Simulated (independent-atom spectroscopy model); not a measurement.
# Angle-resolved photoemission from 2.9 nm Si₃N₄ on Al₂O₃

Model calculation of the angle-resolved photoelectron peak ratio of a uniform film on a substrate, with effective attenuation lengths from TPP-2M inelastic mean free paths (nominal band gaps) corrected for elastic scattering by the single-scattering albedo, Dirac-Hartree-Slater cross sections, magic-angle geometry in the dipole approximation. Angles are from the surface normal. Film Si₃N₄ (3.06 g/cm³) on Al₂O₃ (3.95 g/cm³), photon energy 1486.7 eV, peaks N 1s (film) and O 1s (substrate).

Attenuation lengths: 2.29 nm for the film peak in the film, 2.05 nm for the substrate peak in the film and 2.06 nm in the substrate.

The ratio is R = R∞·[1 − exp(−d/(L_f cos θ))]/exp(−d/(L_s cos θ)), with L_f and L_s the first two lengths and R∞ = 0.5152 the ratio of the bulk signals, which holds the third.

| emission angle (°) | film/substrate ratio |
| --- | --- |
| 0 | 1.52 |
| 10 | 1.57 |
| 20 | 1.72 |
| 30 | 2.03 |
| 40 | 2.64 |
| 45 | 3.17 |
| 50 | 4.00 |
| 55 | 5.39 |
